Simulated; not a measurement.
Consider the following.

BaSi2 (space group P-3m1)

```
CELL_PARAMETERS angstrom
      4.03529     0.00000     0.00000
     -2.01765     3.49467     0.00000
      0.00000     0.00000     5.19902
ATOMIC_POSITIONS crystal
  Ba 0.00000 0.00000 0.00000
  Si 0.66667 0.33333 0.55891
  Si 0.33333 0.66667 0.44109
```

E(V) scan at fixed shape, V₀ the volume above. The atoms relax within the cell's symmetry.

Level of theory: PBEsol (plane waves to 420 eV, PAW, scalar-relativistic). k mesh 13×13×9 (Γ-centred), Fermi-Dirac smearing 0.05 eV. The energy includes the smearing's −TS. Compression counts positive. With the shape held, the modulus is that of even scaling; a crystal free to change shape is softer. BaSi2 was relaxed with its symmetry unable to fall. This structure of BaSi2 comes from the Materials Project and wasn't matched to a measured cell, so whether it has been observed is unchecked; the measured ambient cells at hand have space group No. 62. The zero of ΔE is the relaxed starting cell.

The scan covers V/V₀ from 0.840 to 1.160 in 13 points.

### Question
What is the fitted pressure derivative B₀′?

### Answer
4.7.

### Question
What bulk modulus at fixed cell shape B₀ follows from a third-order Birch-Murnaghan fit?

### Answer
58.5 GPa.

(Under strain, the slope of the energy per volume gives the stress and its curvature an elastic modulus.)
